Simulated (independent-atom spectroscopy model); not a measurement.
## Nd₄MgRh: neutron scattering length density

Material: Nd₄MgRh, density 6.632 g/cm³ (from a DFT-relaxed cell). Computed from tabulated neutron scattering lengths and cross sections; absorption goes as the wavelength, and magnetic scattering is left out. The compound holds a resonant absorber, so the scattering length and the 1/v rule are uncertain.

Wavelength 1.798 Å.

```
Scattering length density                                : 2.38 × 10⁻⁶ Å⁻²
Critical q                                               : 0.0109 Å⁻¹
Absorption coefficient                                   : 1.97 cm⁻¹
Incoherent coefficient                                   : 0.211 cm⁻¹
N × coherent cross section (no crystal structure)        : 0.214 cm⁻¹
1/e length, absorption and incoherent                    : 4.59 mm
X-ray scattering length density at Cu Kα (rₑNΣf₁, Henke) : 45.5 × 10⁻⁶ Å⁻²
```
